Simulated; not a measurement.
Ge (P6_3/mmc), relaxed with PBEsol (plane waves, PAW): a = 4.004 Å, b = 4.004 Å, c = 13.145 Å, α = 90.00°, β = 90.00°, γ = 120.00°.

| Property | Value |
|---|---|
| gap (eV) | none |
| B₀ by P(V) fit (GPa) | 67.5 |
| K_Hill (GPa) | 67.5 |
| G_Hill (GPa) | 47.1 |
| highest Γ mode, no LO–TO term (cm⁻¹) | 286 |
| Θ_D (K) | 347 |

**Question.** The same phase is relaxed and computed with r²SCAN in the same code. What are the cell and these values now?

**Answer.** a = 4.0035 Å, b = 4.0035 Å, c = 13.1454 Å, α = 90.00°, β = 90.00°, γ = 120.00°.

- gap (eV) = 0.27
- B₀ by P(V) fit (GPa) = 70.6
- K_Hill (GPa) = 71.6
- G_Hill (GPa) = 55.5
- highest Γ mode, no LO–TO term (cm⁻¹) = 297
- Θ_D (K) = 375

Not the usual ambient phase: Ge, P6_3/mmc (Ge on 4e, Ge on 4f). All cells were relaxed under the symmetry of their starts (and spin orders); stability against distortions was not tested throughout. Scalar-relativistic: spin–orbit coupling is off unless named, which matters more the heavier the elements.

Potentials: the later of the program's two PAW sets.

The program is a plane-wave DFT code.
